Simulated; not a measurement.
AgI:
```xyz
2
Lattice="0.0000 3.2878 3.2878 3.2878 0.0000 3.2878 3.2878 3.2878 0.0000" Properties=species:S:1:pos:R:3 pbc="T T T"
Ag     0.0000     0.0000     0.0000
I      1.6439     1.6439     1.6439
```

Cartesian axes are those of the cell as given.

Problem. Give the high-frequency dielectric tensor and the Born effective charge tensors of the independent atoms from DFPT, plane-wave PAW r²SCAN.

Solution. 
ε∞:
```
4.64  0.00  0.00
0.00  4.64  0.00
0.00  0.00  4.64
```
Z* of atom 1 (Ag), rows: field, columns: displacement, in e:
```
1.23  0.00  0.00
0.00  1.23  0.00
0.00  0.00  1.23
```
Z* of atom 2 (I), rows: field, columns: displacement, in e:
```
-1.23   0.00   0.00
 0.00  -1.23   0.00
 0.00   0.00  -1.23
```

Static charges for comparison (Bader): Ag1 +0.35, I2 -0.35 e. Born charges measure polarisation by displacement and can exceed these by far.

Space group F-43m (zinc blende). The cell was relaxed with r²SCAN under the symmetry of its start. No spin polarisation was allowed. Spin–orbit coupling is left out wherever it is not named.

Potentials: the earlier of the program's two PAW sets. The files were generated under PBE; for other functionals the program regenerates the frozen cores, and for LDA and PBEsol the local potential too.
